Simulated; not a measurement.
An unnamed-code run. Input:

Unnamed-code input:
```yaml
crystal:
  lattice:
    - [4.6032297764, 0.0, 0.0]
    - [-2.3016148882, 3.9865139258, 0.0]
    - [0.0, 0.0, 2.8661924056]
  atoms:
    - { symbol: Nb, position: [0.0, 0.0, 0.0] }
    - { symbol: Nb, position: [0.6666666667, 0.3333333333, 0.3336418933] }
    - { symbol: Nb, position: [0.3333333333, 0.6666666667, 0.6663581067] }
kpoints:
  mp_grid: { grid: [10, 10, 14] }
basis: { xc_grid: 2 }
hamiltonian:
  xc: pbesol
  pseudopotentials: { paw: { folder: ./paw }, kind: paw }
scf:
  occupations: { method: gaussian, width: 0.1 }
relax:
  f_tol: 0.002
  max_steps: 60
  cell: { stress_tol: 0.015 }
output: { eigenvalues: true }
```

Output (shortened):

```
Relaxation: its limit of steps is 60 (relax.max_steps)
Pseudopotentials: kind: paw
Pseudopotential: Nb, paw, valence charge 13
Functional definition: PBEsol
Crystal: 3 atoms, lattice volume = 52.597 Å³
Basis set: ecut = 420 eV, 1011 PW (Γ), exchange–correlation on 64×64×40 points (8 copies of the dense FFT grid, shifted against one another)
Bands: 24, of which v1, the nominal top of the filled ones, is band 20 counted from 1 (19 counted from 0)
Symmetry: 12 space group operations
Space group: P-3m1 (ITA 164), of the structure as read, at distance tolerance 3.7e-5 Å
k-points: 160 of 1400
PAW frozen core: Nb, regenerated for the run's functional, and the local potential with it
Initial density: superposition of atomic densities (chi_scale 0.1, normalization cell)
Initial wavefunctions: pseudopotential atomic-orbital guess
Eigensolver: davidson
Functional: x = pbesol(κ = 0.804, μ = 0.12345679012345678), c = pbesol(β = 0.046)
all-band conjugate gradients solve this SCF's bands
SCF 1 converged in 6 iterations: F = -13486.454734 eV  dr2 = 2.61e-8
relax step   1: F+E_penalty+E_count = -13486.45473399 eV  Δ(F+E_penalty+E_count) = +0.000e0 eV  max|allowed force component| = 4.579e-3 eV/Å  Δτ_max = 0.0000 Å  P = -0.003 GPa  Ω = 52.597 Å³  (6 SCF iters, dr2 threshold 1.00e-7 eV, accepted)
density extrapolation: transplant  |δρ|_rms = 5.739e-2 e/Å³  SAD shift = 4.202e-3 e/Å³
Crystal: 3 atoms, lattice volume = 52.583 Å³
Initial density: handed on by an earlier stage of this run
Initial wavefunctions: those handed on with the density
SCF 2 converged in 6 iterations: F = -13486.454962 eV  dr2 = 8.48e-12
relax step   2: F+E_penalty+E_count = -13486.45496237 eV  Δ(F+E_penalty+E_count) = -2.284e-4 eV  max|allowed force component| = 5.656e-3 eV/Å  Δτ_max = 0.0020 Å  P = +0.034 GPa  Ω = 52.583 Å³  energy of the carried Pulay correction = +1.180e-6 eV  (6 SCF …
density extrapolation: transplant  |δρ|_rms = 5.738e-2 e/Å³  SAD shift = 1.756e-2 e/Å³
Crystal: 3 atoms, lattice volume = 52.793 Å³
Basis set: ecut = 420 eV, 1035 PW (Γ), exchange–correlation on 64×64×40 points (8 copies of the dense FFT grid, shifted against one another)
SCF 3 converged in 6 iterations: F = -13486.454825 eV  dr2 = 6.15e-11
relax step   3: F+E_penalty+E_count = -13486.45482460 eV  Δ(F+E_penalty+E_count) = +1.378e-4 eV  max|allowed force component| = 1.571e-2 eV/Å  Δτ_max = 0.0046 Å  P = -0.757 GPa  Ω = 52.793 Å³  energy of the carried Pulay correction = -1.633e-5 eV  (6 SCF …
density extrapolation: transplant  |δρ|_rms = 5.726e-2 e/Å³  SAD shift = 1.200e-2 e/Å³
Crystal: 3 atoms, lattice volume = 52.452 Å³
Basis set: ecut = 420 eV, 987 PW (Γ), exchange–correlation on 64×64×40 points (8 copies of the dense FFT grid, shifted against one another)
SCF 4 converged in 7 iterations: F = -13486.455099 eV  dr2 = 2.65e-12
relax step   4: F+E_penalty+E_count = -13486.45509852 eV  Δ(F+E_penalty+E_count) = -1.362e-4 eV  max|allowed force component| = 7.083e-3 eV/Å  Δτ_max = 0.0026 Å  P = +0.452 GPa  Ω = 52.452 Å³  energy of the carried Pulay correction = +1.214e-5 eV  (7 SCF iters, accepted)
density extrapolation: transplant  |δρ|_rms = 5.738e-2 e/Å³  SAD shift = 5.528e-3 e/Å³
Crystal: 3 atoms, lattice volume = 52.580 Å³
SCF 5 converged in 6 iterations: F = -13486.455381 eV  dr2 = 5.01e-12
relax step   5: F+E_penalty+E_count = -13486.45538130 eV  Δ(F+E_penalty+E_count) = -2.828e-4 eV  max|allowed force component| = 4.292e-5 eV/Å  Δτ_max = 0.0014 Å  P = -0.012 GPa  Ω = 52.580 Å³  energy of the carried Pulay correction = +1.413e-6 eV  (6 SCF …
density extrapolation: transplant  |δρ|_rms = 5.733e-2 e/Å³  SAD shift = 1.998e-3 e/Å³
Crystal: 3 atoms, lattice volume = 52.577 Å³
SCF 6 converged in 6 iterations: F = -13486.455402 eV  dr2 = 6.01e-13
relax step   6: F+E_penalty+E_count = -13486.45540184 eV  Δ(F+E_penalty+E_count) = -2.054e-5 eV  max|allowed force component| = 6.089e-5 eV/Å  Δτ_max = 0.0000 Å  P = -0.014 GPa  Ω = 52.577 Å³  energy of the carried Pulay correction = +1.645e-6 eV  (6 SCF …
density extrapolation: transplant  |δρ|_rms = 5.732e-2 e/Å³  SAD shift = 4.117e-3 e/Å³
Crystal: 3 atoms, lattice volume = 52.566 Å³
SCF 7 converged in 6 iterations: F = -13486.455440 eV  dr2 = 1.50e-12
relax step   7: F+E_penalty+E_count = -13486.45543979 eV  Δ(F+E_penalty+E_count) = -3.796e-5 eV  max|allowed force component| = 9.671e-5 eV/Å  Δτ_max = 0.0000 Å  P = +0.003 GPa  Ω = 52.566 Å³  energy of the carried Pulay correction = +2.609e-6 eV  (6 SCF …
density extrapolation: transplant  |δρ|_rms = 5.730e-2 e/Å³  SAD shift = 5.857e-3 e/Å³
Crystal: 3 atoms, lattice volume = 52.554 Å³
SCF 8 converged in 6 iterations: F = -13486.455567 eV  dr2 = 3.51e-12
relax step   8: F+E_penalty+E_count = -13486.45556741 eV  Δ(F+E_penalty+E_count) = -1.276e-4 eV  max|allowed force component| = 1.137e-5 eV/Å  Δτ_max = 0.0000 Å  P = +0.016 GPa  Ω = 52.554 Å³  energy of the carried Pulay correction = +3.583e-6 eV  (6 SCF …
density extrapolation: transplant  |δρ|_rms = 5.728e-2 e/Å³  SAD shift = 1.579e-2 e/Å³
Crystal: 3 atoms, lattice volume = 52.516 Å³
Basis set: ecut = 420 eV, 1023 PW (Γ), exchange–correlation on 64×64×40 points (8 copies of the dense FFT grid, shifted against one another)
the search or the solves at the SCF's close seem to have found levels that the self-consistency loop had missed (the run counts 1) …
SCF 9 converged in 6 iterations: F = -13486.456294 eV  dr2 = 3.98e-11
relax step   9: F+E_penalty+E_count = -13486.45629424 eV  Δ(F+E_penalty+E_count) = -7.268e-4 eV  max|allowed force component| = 1.502e-5 eV/Å  Δτ_max = 0.0000 Å  P = +0.130 GPa  Ω = 52.516 Å³  energy of the carried Pulay correction = +6.763e-6 eV  (6 SCF …
density extrapolation: transplant  |δρ|_rms = 5.728e-2 e/Å³  SAD shift = 2.481e-2 e/Å³
Crystal: 3 atoms, lattice volume = 52.460 Å³
the search or the solves at the SCF's close seem to have found levels that the self-consistency loop had missed (the run counts 2) …
SCF 10 converged in 6 iterations: F = -13486.452958 eV  dr2 = 8.19e-11
relax step  10: F+E_penalty+E_count = -13486.45295836 eV  Δ(F+E_penalty+E_count) = +3.336e-3 eV  max|allowed force component| = 3.787e-4 eV/Å  Δτ_max = 0.0001 Å  P = +0.379 GPa  Ω = 52.460 Å³  energy of the carried Pulay correction = +1.151e-5 eV  (6 SCF …
density extrapolation: transplant  |δρ|_rms = 5.731e-2 e/Å³  SAD shift = 2.141e-2 e/Å³
Crystal: 3 atoms, lattice volume = 52.577 Å³
the search or the solves at the SCF's close seem to have found levels that the self-consistency loop had missed (the run counts 1) …
SCF 11 converged in 7 iterations: F = -13486.456453 eV  dr2 = 1.97e-12
relax step  11: F+E_penalty+E_count = -13486.45645338 eV  Δ(F+E_penalty+E_count) = -1.591e-4 eV  max|allowed force component| = 1.614e-5 eV/Å  Δτ_max = 0.0000 Å  P = -0.082 GPa  Ω = 52.577 Å³  energy of the carried Pulay correction = +1.669e-6 eV  (7 SCF iters, accepted)
density extrapolation: transplant  |δρ|_rms = 5.727e-2 e/Å³  SAD shift = 7.533e-3 e/Å³
Crystal: 3 atoms, lattice volume = 52.572 Å³
SCF 12 converged in 6 iterations: F = -13486.456447 eV  dr2 = 1.51e-11
relax step  12: F+E_penalty+E_count = -13486.45644660 eV  Δ(F+E_penalty+E_count) = +6.772e-6 eV  max|allowed force component| = 1.330e-2 eV/Å  Δτ_max = 0.0034 Å  P = -0.062 GPa  Ω = 52.572 Å³  energy of the carried Pulay correction = +2.117e-6 eV  (6 SCF …
density extrapolation: transplant  |δρ|_rms = 5.727e-2 e/Å³  SAD shift = 6.090e-3 e/Å³
Crystal: 3 atoms, lattice volume = 52.542 Å³
SCF 13 converged in 7 iterations: F = -13486.456517 eV  dr2 = 1.05e-12
relax step  13: F+E_penalty+E_count = -13486.45651675 eV  Δ(F+E_penalty+E_count) = -6.337e-5 eV  max|allowed force component| = 2.205e-6 eV/Å  Δτ_max = 0.0000 Å  P = +0.040 GPa  Ω = 52.542 Å³  energy of the carried Pulay correction = +4.588e-6 eV  (7 SCF iters, accepted)
density extrapolation: transplant  |δρ|_rms = 5.728e-2 e/Å³  SAD shift = 8.194e-4 e/Å³
Crystal: 3 atoms, lattice volume = 52.553 Å³
SCF 14 converged in 6 iterations: F = -13486.456522 eV  dr2 = 8.82e-14
relax step  14: F+E_penalty+E_count = -13486.45652211 eV  Δ(F+E_penalty+E_count) = -5.358e-6 eV  max|allowed force component| = 5.572e-7 eV/Å  Δτ_max = 0.0000 Å  P = +0.001 GPa  Ω = 52.553 Å³  energy of the carried Pulay correction = +3.646e-6 eV  (6 SCF …
Crystal: 3 atoms, lattice volume = 52.553 Å³
Initial wavefunctions: pseudopotential atomic-orbital guess (no wavefunctions were taken with the density)
SCF 15 converged in 9 iterations: F = -13486.456555 eV  dr2 = 5.87e-19
relax step  15: F+E_penalty+E_count = -13486.45655511 eV  Δ(F+E_penalty+E_count) = -3.301e-5 eV  max|allowed force component| = 5.658e-7 eV/Å  Δτ_max = 0.0000 Å  P = +0.001 GPa  Ω = 52.553 Å³  stress off target by 5.29e-3 GPa  SCF on the basis re-selected at …
SCF converged after 9 iterations
Stability not checked: this state was not tested for a lower state beside it, because too few of the mixer's solves of this state at the end of the SCF gave a …
Free energy (F): -13486.456555 eV
Harris-Foulkes:  -13486.456555 eV  (|F-HF|=1.82e-12)
Internal energy: -13486.436118 eV  (E = F + TS)
E sigma→0 (E₀):  -13486.446337 eV
Entropy (-TS):   -0.020437 eV (-6.812 meV/atom)
Fermi energy:    18.236105 eV
--- Per-component energies (eV) ---
  E_band       = -182.157455
  E_kinetic    = 1123.353031
  E_local      = -1897.768985  (includes V_loc(G=0)·N_el)
  E_nonlocal   = 290.563725
  E_hartree    = 630.664532
  E_xc         = -495.325757
  E_vxc        = -602.176323  (∫ρ·V_xc dr)
  E_paw        = -9079.758848  (= ΣΔE_a)
  E_vpaw       = -357.458089  (= ΣTr[D̂ρ^β])
  E_aug_tail   = 0.000121  (compensation charges beyond the density's cutoff)
  E_ewald      = -4058.730066
  E_core_change = 0.566129  (= ΣΔE_core)
  E_smearing   = -0.020437  (= −TS)
  E_closure    =  0.000000  (closes the sum)
  Σ components = -13486.456555   (vs F -13486.456555, Δ=0.00e0)
--- Forces (eV/Å), atoms counted from 1 ---
  atom   1  Nb     0.00000000     0.00000000     0.00000000
  atom   2  Nb     0.00000000     0.00000000     0.00000057
  atom   3  Nb     0.00000000     0.00000000    -0.00000057
  max |Σ_I F_I| component: 0.0 eV/Å
--- Stress (GPa, compression-positive) ---
        0.004722       0.000000       0.000000
        0.000000       0.004722       0.000000
        0.000000       0.000000      -0.005291
  P = ⅓ Tr σ = 0.0014 GPa (0.014 kbar)
  The stress holds the Pulay correction. Without it, at fixed plane waves, as pw.x and ABINIT print it: P = -0.0120 GPa
  The stress includes an estimate of the error left by incomplete SCF convergence (largest component 0.0000 GPa).
--- Band table (eV; the first three rows and the last of 160) ---
  k-point 0: bands = ["-35.9795", "-35.6931", "-35.6931", "-12.2792", "-12.2792", "-12.2792", "-12.2792", "-11.2925", "-11.2925", "-11.2921", "-11.2921", "-11.1315", "12.2528", "15.9057", "15.9057", "17.3027", "17.3027", "17.3027", "17.3027", "18.1602", …
  k-point 1: bands = ["-35.9687", "-35.6988", "-35.6749", "-12.3018", "-12.3018", "-12.2304", "-12.2304", "-11.3880", "-11.3259", "-11.2958", "-11.2958", "-11.2043", "12.4060", "15.9714", "16.2970", "16.9841", "16.9841", "17.4035", "17.4035", "18.3523", …
  k-point 2: bands = ["-35.9379", "-35.6937", "-35.6451", "-12.3011", "-12.3011", "-12.1558", "-12.1558", "-11.5930", "-11.4761", "-11.4056", "-11.3079", "-11.3079", "12.8395", "16.4086", "16.4695", "16.4695", "17.1595", "17.3277", "17.3277", "18.5116", …
  k-point 159: bands = ["-35.6368", "-35.6368", "-35.6127", "-12.6884", "-12.6884", "-12.6345", "-11.9296", "-11.8648", "-11.8648", "-11.6167", "-11.4842", "-11.4842", "14.9935", "14.9935", "15.2087", "17.1936", "17.4089", "17.4089", "18.1802", "18.1802", …
  band table: 24 of 24 bands, residual norms ≤ 1.0e-3 eV
--- Relaxed structure (14 steps of the walk, 11 accepted, 1 SCFs on fresh bases) ---
  F+E_penalty+E_count = -13486.45655511 eV   max|allowed force component| = 5.658e-7 eV/Å   (the final SCF, on the basis selected at the relaxed cell)
to start a new deck from the relaxed geometry:
  cell:  # Å, volume = 52.5535 Å³
    - [4.693761883329838, 0.0, 0.0]
    - [-2.346880941664919, 4.064917030278729, 0.0]
    - [0.0, 0.0, 2.754411149853179]
  atoms:
    - { symbol: Nb, position: [0.0, 0.0, -3.2944368572595385e-83] }
    - { symbol: Nb, position: [0.6666666666666666, 0.3333333333333333, 0.33333328297615955] }
    - { symbol: Nb, position: [0.3333333333333333, 0.6666666666666666, 0.6666667170238406] }
```

Cost: around 2.1 core-minutes (rough) on shared cores.

Space group R-3m (nearly bcc (W type)). The cell lies within 0.15 Å of space group Im-3m (bcc (W type)), and real niobium is bcc. The stress has vanished at this distorted shape, yet the whole walk lowered the energy only from -13486.4547 to -13486.4566 eV for three atoms. On so flat a surface, one k-mesh and smearing can't settle the cell's shape, so the distortion shouldn't be read as a property of niobium without denser meshes. The PBEsol relaxation started in P-3m1 and reached the higher symmetry R-3m as the second and third atoms moved to heights of 1/3 and 2/3. No spin polarisation was allowed. Scalar-relativistic: spin–orbit coupling is off unless named, which matters more the heavier the elements.

Potentials: the earlier of the program's two PAW sets. The files were generated under PBE; for other functionals the program regenerates the frozen cores, and for LDA and PBEsol the local potential too.

The unnamed code is a plane-wave DFT program.
